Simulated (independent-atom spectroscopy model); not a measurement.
Calculated for a thin film: kinematic factor at the mean atomic weight, Rutherford cross section in the laboratory frame with L'Ecuyer screening, area = atoms × cross section. Energy loss, isotope splitting and nuclear resonances are left out, resolution is ideal, and atoms about as light as the ion give no peak. Conditions: 2 MeV ⁴He ions, scattering angle 170°.

**Question.** Which composition gives this spectrum?

```csv
energy (keV),relative intensity
1607,34.8
1695,100.0
```

In this model the signal per atom, relative to the largest, is 0.580 for the peak at 1607, 1.00 for the peak at 1695.

A. GeMo₃
B. Ge₂Mo
C. Ge₃Mo₅
D. Ge₂Mo₅

**Answer.** C. Assignments: 1607 Ge, 1695 Mo. Intensity over signal per atom gives Ge 34.8/0.580 ≈ 60, Mo 100.0/1.00 ≈ 100, in the ratio 3 : 5.
